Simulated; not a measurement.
### Question
Each is relaxed and computed with r²SCAN in a plane-wave PAW code. Which is the only one with a gap?
(A) LiH, rock salt
(B) TiH2, I4/mmm (H on 4d, Ti on 2a)
(C) TiSi, rock salt
(D) SiC, rock salt

### Answer
A, LiH, rock salt. LiH: gap 3.63 eV (direct); TiSi: metal; TiH2: metal; SiC: metal. Constructed cells (a structure type filled with these elements, in neither database checked): TiSi, rock salt. Not the usual ambient phase: SiC, rock salt. Standing as an ambient phase not checked: TiH2, I4/mmm (H on 4d, Ti on 2a). All cells were relaxed under the symmetry of their starts (and spin orders); stability against distortions was not tested throughout. Rows with no word on spin ran without spin polarisation.

Potentials: the later of the program's two PAW sets.
